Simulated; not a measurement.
Relaxed-ion elastic tensor of YF3 in space group Pnma (No. 62; Y on 4c, F on 8d, F on 4c) in GPa (Voigt order), the unnamed program at the r²SCAN level (PAW); density 5.06 g/cm³, 11.97 Å³ per atom.

```
      1     2     3     4     5     6
-  ----  ----  ----  ----  ----  ----
1   221  98.0   122   0.0   0.0   0.0
2  98.0   240  60.8   0.0   0.0   0.0
3   122  60.8   142   0.0   0.0   0.0
4   0.0   0.0   0.0  61.4   0.0   0.0
5   0.0   0.0   0.0   0.0  68.5   0.0
6   0.0   0.0   0.0   0.0   0.0  62.1
```

Q: Is the crystal mechanically stable?

A: Yes: the smallest eigenvalue of C is 53.0 GPa.

Q: Work out the Voigt, Reuss and Hill averages.

A: K_V = 129, K_R = 117, K_H = 123; G_V = 59.9, G_R = 51.5, G_H = 55.7 GPa.

Q: Give Young's modulus, Poisson's ratio, Pugh's ratio and the universal anisotropy index.

A: E = 9KG/(3K + G) = 145 GPa; ν = 0.30; K/G = 2.21 (ductile by the Pugh limit of 1.75); A_U = 5G_V/G_R + K_V/K_R − 6 = 0.92.

Q: Estimate the sound speeds and the Debye temperature.

A: v_l = √((K + 4G/3)/ρ) = 6240 m/s, v_t = √(G/ρ) = 3320 m/s, mean 3710 m/s; Θ = (h/k)(3n/4πV)^(1/3) v_m = 483 K.

Q: How much does each axis shrink under pressure?

A: Linear compressibilities β_i = Σ_j S_ij (j = 1 to 3): x 0.19, y 2.6, z 5.8 per TPa.

The first step of the workflow began from a Materials Project structure, measured or hypothetical; the Crystallography Open Database files this formula in space group No. 62, but the cells were not matched. Its standing as an ambient phase is unchecked. The cell was relaxed with r²SCAN under the symmetry of its start; whether a distortion lowers the energy is not shown. No spin polarisation was allowed.

Potentials: the earlier of the program's two PAW sets. The files were generated under PBE; for other functionals the program regenerates the frozen cores, and for LDA and PBEsol the local potential too.
